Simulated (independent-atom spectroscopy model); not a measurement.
## X-ray reflectivity of CaF₂ / Al₂O₃

Model calculation of the specular X-ray reflectivity by Parratt recursion with Névot-Croce roughness and Henke factors; no beam divergence or background; θ is the grazing angle of incidence, not 2θ. Photon energy 8047.8 eV; layers from the top.

```csv
layer,density (g/cm³),thickness (nm),roughness of its top (nm)
CaF₂,3.04,3.51,0.6
Al₂O₃,3.95,substrate,0.35
```

```tsv
θ (°)	log₁₀ R
0.1	-0.01
0.15	-0.02
0.2	-0.02
0.25	-0.04
0.3	-0.60
0.35	-1.32
0.4	-1.79
0.45	-2.18
0.5	-2.53
0.55	-2.84
0.6	-3.11
0.65	-3.32
0.7	-3.46
0.75	-3.54
0.8	-3.59
0.85	-3.63
0.9	-3.66
0.95	-3.70
1	-3.75
1.05	-3.81
1.1	-3.88
1.15	-3.95
1.2	-4.04
1.25	-4.13
1.3	-4.24
1.35	-4.35
1.4	-4.48
1.45	-4.62
1.5	-4.78
1.55	-4.95
1.6	-5.15
1.65	-5.37
1.7	-5.62
1.75	-5.92
1.8	-6.29
1.85	-6.71
1.9	-6.96
1.95	-6.79
2	-6.56
2.05	-6.39
```

The reflectivity stays below one half from 0.3° on. Away from its ends the grid shows 1 minimum deeper than 0.02 in log₁₀ R, and log₁₀ R is -6.4 at 2.05°.
